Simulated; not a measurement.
Relaxed PbI2 (CdI2 type):

```
PbI2
1.0
    4.43893     0.00000     0.00000
   -2.21946     3.84423     0.00000
    0.00000     0.00000     6.74097
Pb I
1 2
Direct
  0.00000   0.00000   0.00000
  0.33333   0.66667   0.28027
  0.66667   0.33333   0.71973
```

In this cell atom 3 (I, nearest neighbour Pb at 3.184 Å; its periodic images, 4.4 Å or more away, move with it) is moved by s along Cartesian z, unit vector (0.000, 0.000, 1.000); all other atoms and the cell stay fixed.

These are PBEsol-D3(BJ) (plane waves to 420 eV, PAW, scalar-relativistic) values and carry that method's errors. k mesh 7×7×4 (Γ-centred), Fermi-Dirac smearing 0.05 eV. E stands for the smeared free energy. PbI2 was relaxed with its symmetry unable to fall. Spin-orbit coupling is left out, though I and Pb are heavy. ΔE is measured from the undisplaced structure.

| s (Å) | ΔE (meV/cell) |
|---|---|
| -0.320 | 181.6 |
| -0.256 | 118.7 |
| -0.192 | 68.2 |
| -0.128 | 30.9 |
| -0.064 | 7.9 |
| 0.000 | 0.0 |
| 0.064 | 8.2 |
| 0.128 | 33.1 |
| 0.192 | 75.3 |
| 0.256 | withheld |
| 0.320 | 213.5 |

Task: Fit a polynomial form (powers 2, 3, 4) to the given rows and predict ΔE at s = 0.256.

Result: Least squares on the 10 given rows: ΔE = (1955)·s² + (488.5)·s³ + (-251.2)·s⁴, in meV/cell with s in Å; root-mean-square residual 0.08 meV/cell. At 0.256 the fit gives 135.2 meV/cell; the calculation gives 135.4 meV/cell, so the interpolation is off by -0.2 (-0.1 %). The quadratic term alone would give 128.1 meV/cell.

(For displaced atoms, the force is minus the slope of the energy, and its curvature is a force constant, which sets phonon frequencies.)
